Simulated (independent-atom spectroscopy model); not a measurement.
X-ray reflectivity of In₂O₃ / TiO₂ / In / MgO

Model calculation of the specular X-ray reflectivity by Parratt recursion with Névot-Croce roughness and Henke factors; no beam divergence or background; θ is the grazing angle of incidence, not 2θ. Photon energy 8047.8 eV; layers from the top.

```
layer  density (g/cm³)  thickness (nm)  roughness of its top (nm)
In₂O₃             6.23            3.58                       0.49
 TiO₂             3.83            49.6                       0.48
   In             6.79             6.1                       0.79
  MgO             3.58       substrate                       0.59
```

```
θ (°)  log₁₀ R
 0.07    -0.02
 0.09    -0.02
 0.11    -0.03
 0.13    -0.03
 0.15    -0.04
 0.17    -0.04
 0.19    -0.05
 0.21    -0.06
 0.23    -0.08
 0.25    -0.10
 0.27    -0.16
 0.29    -0.43
 0.31    -0.83
 0.33    -0.56
 0.35    -1.18
 0.37    -0.83
 0.39    -0.89
 0.41    -1.84
 0.43    -0.97
 0.45    -1.17
 0.47    -2.09
 0.49    -1.24
 0.51    -1.30
 0.53    -2.16
 0.55    -1.63
 0.57    -1.46
 0.59    -1.93
 0.61    -2.15
 0.63    -1.73
 0.65    -1.88
 0.67    -2.35
 0.69    -2.13
 0.71    -2.04
 0.73    -2.29
 0.75    -2.43
 0.77    -2.34
 0.79    -2.43
 0.81    -2.54
 0.83    -2.54
 0.85    -2.69
```

The reflectivity stays below one half from 0.29° on. Away from its ends the grid shows 8 minima deeper than 0.02 in log₁₀ R, and log₁₀ R is -2.7 at 0.85°. Above the critical angle this step would barely resolve the fastest fringes.
